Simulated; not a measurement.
Input:

Input:
```yaml
crystal:
  lattice:
    - [4.2402806639, 0.0, 0.0]
    - [0.0, 4.2402806639, 0.0]
    - [0.0, 0.0, 11.9847182962]
  atoms:
    - { symbol: Pb, position: [0.0, 0.0, 0.2549752256] }
    - { symbol: Pb, position: [0.0, 0.0, 0.7450247744] }
    - { symbol: Pb, position: [0.5, 0.5, 0.0] }
    - { symbol: Pb, position: [0.5, 0.5, 0.5] }
    - { symbol: Se, position: [0.5, 0.5, 0.2509804005] }
    - { symbol: Se, position: [0.5, 0.5, 0.7490195995] }
    - { symbol: Se, position: [0.0, 0.0, 0.0] }
    - { symbol: S, position: [0.0, 0.0, 0.5] }
kpoints:
  mp_grid: { grid: [10, 10, 4] }
  band_path:
    path:
      - [[0.0, 0.0, 0.0], [0.0, 0.5, 0.0], [0.5, 0.5, 0.0], [0.0, 0.0, 0.0], [0.0, 0.0, 0.5], [0.0, 0.5, 0.5], [0.5, 0.5, 0.5], [0.0, 0.0, 0.5]]  # Γ-X-M-Γ-Z-R-A-Z
      - [[0.0, 0.5, 0.0], [0.0, 0.5, 0.5]]  # X-R
      - [[0.5, 0.5, 0.0], [0.5, 0.5, 0.5]]  # M-A
    npoints: 12
basis: { xc_grid: 2 }
hamiltonian:
  xc: lda
  pseudopotentials: { kind: paw }
scf:
  n_extra_bands: 16
  convergence: { dr2_threshold: 0.0000000001 }
  occupations: { method: gaussian, width: 0.05 }
checkpoint: { write: metal.run }
output:
  forces: true
  stress: true
  eigenvalues: true
  cutoff_correction: 700 eV
  dos:
    e_range: [-15.0, 12.0]
    de: 0.05
    nscf_kmesh: { grid: [15, 15, 6] }
    projected: { site_lists: { cell: [Pb, S, Se] } }
```

Output (shortened):

```
Pseudopotential: Pb, paw, valence charge 14
Pseudopotential: Se, paw, valence charge 16
Pseudopotential: S, paw, valence charge 6
Functional definition: SPW92
Crystal: 8 atoms, lattice volume = 215.485 Å³
Basis set: ecut = 420 eV, 4225 PW (Γ), exchange–correlation on 60×60×162 points (8 copies of the dense FFT grid, shifted against one another)
Bands: 71, of which v1, the nominal top of the filled ones, is band 55 counted from 1 (54 counted from 0)
Symmetry: 16 space group operations
Space group: P4/mmm (ITA 123), of the structure as read, at distance tolerance 6.0e-5 Å
k-points: 63 of 400
SCF iter   1: F=—  HF=-63432.885128 eV  |F-HF|=—  |Δ(HF+E_count)|=         —  Δρ=4.72e-3  dr2=5.30e-2  ethr=1.77e-3  ⟨swp⟩=7.6  Hψ=18680  notcnv=0  defer=103
preconditioner: auto → LDOS
SCF iter   2: F=—  HF=-63432.884335 eV  |F-HF|=—  |Δ(HF+E_count)|=   7.93e-4  Δρ=3.77e-3  dr2=8.51e-2  ethr=4.82e-5  ⟨swp⟩=2.8  Hψ=8512  notcnv=0  defer=624
preconditioner: auto → Resta (q_TF=auto, 2.439 Å⁻¹)
SCF iter   3: F=—  HF=-63432.864746 eV  |F-HF|=—  |Δ(HF+E_count)|=   1.96e-2  Δρ=1.04e-3  dr2=1.30e-3  ethr=4.82e-5  ⟨swp⟩=2.1  Hψ=5326  notcnv=0  defer=624
SCF iter   4: F=—  HF=-63432.864358 eV  |F-HF|=—  |Δ(HF+E_count)|=   3.87e-4  Δρ=1.80e-4  dr2=5.89e-5  ethr=1.18e-6  ⟨swp⟩=2.0  Hψ=7326  notcnv=0  defer=615
SCF iter   5: F=—  HF=-63432.864332 eV  |F-HF|=—  |Δ(HF+E_count)|=   2.68e-5  Δρ=5.15e-5  dr2=7.56e-6  ethr=5.36e-8  ⟨swp⟩=2.0  Hψ=7315  notcnv=0  defer=615
SCF iter   6: F=—  HF=-63432.864372 eV  |F-HF|=—  |Δ(HF+E_count)|=   3.99e-5  Δρ=1.67e-5  dr2=9.74e-7  ethr=6.87e-9  ⟨swp⟩=2.0  Hψ=6945  notcnv=0  defer=592
SCF iter   7: F=—  HF=-63432.864371 eV  |F-HF|=—  |Δ(HF+E_count)|=   2.21e-7  Δρ=3.74e-6  dr2=6.59e-8  ethr=8.86e-10  ⟨swp⟩=2.0  Hψ=4509  notcnv=0  defer=592
SCF iter   8: F=—  HF=-63432.864371 eV  |F-HF|=—  |Δ(HF+E_count)|=   1.42e-8  Δρ=5.68e-7  dr2=2.23e-9  ethr=5.99e-11  ⟨swp⟩=2.0  Hψ=4854  notcnv=0  defer=592
SCF iter  10: F=-63432.864371 eV  HF=-63432.864371 eV  |F-HF|=1.46e-11  |Δ(HF+E_count)|=  1.38e-10  Δρ=4.63e-8  dr2=5.95e-12  ethr=1.00e-12  ⟨swp⟩=11.2  Hψ=23765  notcnv=0
SCF 1 converged in 10 iterations: F = -63432.864371 eV  dr2 = 5.95e-12
NSCF: frozen V_eff on 111 k-points
NSCF: frozen V_eff on 144 k-points
SCF converged after 10 iterations
Free energy (F): -63432.864371 eV
Harris-Foulkes:  -63432.864371 eV  (|F-HF|=1.46e-11)
Internal energy: -63432.863933 eV  (E = F + TS)
E sigma→0 (E₀):  -63432.864152 eV
Entropy (-TS):   -0.000438 eV (-0.055 meV/atom)
Estimated correction to a cutoff of 700 eV: -0.007951 eV
Fermi energy:    9.259012 eV
--- Per-component energies (eV) ---
  E_band       = -1317.376293
  E_kinetic    = 1619.864090
  E_local      = -12232.309247  (includes V_loc(G=0)·N_el)
  E_nonlocal   = -322.134556
  E_hartree    = 5618.185478
  E_xc         = -1288.089595
  E_vxc        = -922.501002  (∫ρ·V_xc dr)
  E_paw        = -46451.332756  (= ΣΔE_a)
  E_vpaw       = -696.664908  (= ΣTr[D̂ρ^β])
  E_aug_tail   = -0.001763  (compensation charges beyond the density's cutoff)
  E_ewald      = -10383.540014
  E_core_change = 6.494430  (= ΣΔE_core)
  E_smearing   = -0.000438  (= −TS)
  E_closure    = 0.000000  (closes the sum)
  Σ components = -63432.864371   (vs F -63432.864371, Δ=0.00e0)
  [band-id]    e_kinetic+e_local+e_nonlocal+2·e_hartree+e_vxc+e_vpaw+e_augmentation_tail = -1317.376429   (vs E_band -1317.376293, Δ=-1.36e-4)
--- Forces (eV/Å), atoms counted from 1 ---
  atom   1  Pb     0.00000000     0.00000000    -0.00029972
  atom   2  Pb     0.00000000     0.00000000     0.00029972
  atom   3  Pb     0.00000000     0.00000000     0.00000000
  atom   4  Pb     0.00000000     0.00000000     0.00000000
  atom   5  Se     0.00000000     0.00000000     0.00027316
  atom   6  Se     0.00000000     0.00000000    -0.00027316
  atom   7  Se     0.00000000     0.00000000     0.00000000
  atom   8  S      0.00000000     0.00000000     0.00000000
  max |Σ_I F_I| component: 0.0 eV/Å
--- Stress (GPa, compression-positive) ---
        0.001074       0.000000       0.000000
        0.000000       0.001074       0.000000
        0.000000       0.000000       0.000842
  P = ⅓ Tr σ = 0.0010 GPa (0.010 kbar)
--- Band table (eV; the first three rows and the last of 63) ---
  k-point 0: bands = ["-38.4008", "-38.4008", "-38.4006", "-38.4006", "-38.3977", "-38.3977", "-38.3975", "-38.3975", "-38.3975", "-38.3975", "-38.2994", "-38.2963", "-38.2939", "-38.2924", "-38.2924", "-7.7913", "-7.6783", "-7.6735", "-7.6689", "-7.6465", …
  k-point 1: bands = ["-38.4008", "-38.4008", "-38.4006", "-38.4006", "-38.3977", "-38.3977", "-38.3975", "-38.3975", "-38.3974", "-38.3974", "-38.2993", "-38.2963", "-38.2939", "-38.2924", "-38.2924", "-7.7852", "-7.7014", "-7.6783", "-7.6468", "-7.6465", …
  k-point 2: bands = ["-38.4008", "-38.4008", "-38.4006", "-38.4006", "-38.3977", "-38.3977", "-38.3975", "-38.3975", "-38.3975", "-38.3975", "-38.2993", "-38.2963", "-38.2939", "-38.2924", "-38.2924", "-7.7771", "-7.7184", "-7.6783", "-7.6464", "-7.6452", …
  k-point 62: bands = ["-38.4008", "-38.4008", "-38.4006", "-38.4006", "-38.3976", "-38.3976", "-38.3975", "-38.3975", "-38.3975", "-38.3975", "-38.2994", "-38.2962", "-38.2939", "-38.2924", "-38.2924", "-7.7898", "-7.7717", "-7.7649", "-7.7034", "-7.6632", …
```

Cost: very roughly 5 core-minutes on shared cores.

The first step of the workflow began from a Materials Project structure, measured or hypothetical; the Crystallography Open Database copy checked does not list it. With Se and S taken as one species the cell has the higher symmetry Fm-3m, so it may be an ordered model of a mixed-site phase. Whether it is the stable phase at ambient conditions was not checked. Symmetry was held in the LDA relaxation; of distortions, only those at the zone centre were tested. Scalar-relativistic: spin–orbit coupling is off unless named, which matters more the heavier the elements.

Potentials: the later of the program's two PAW sets.

The program is a plane-wave DFT code.
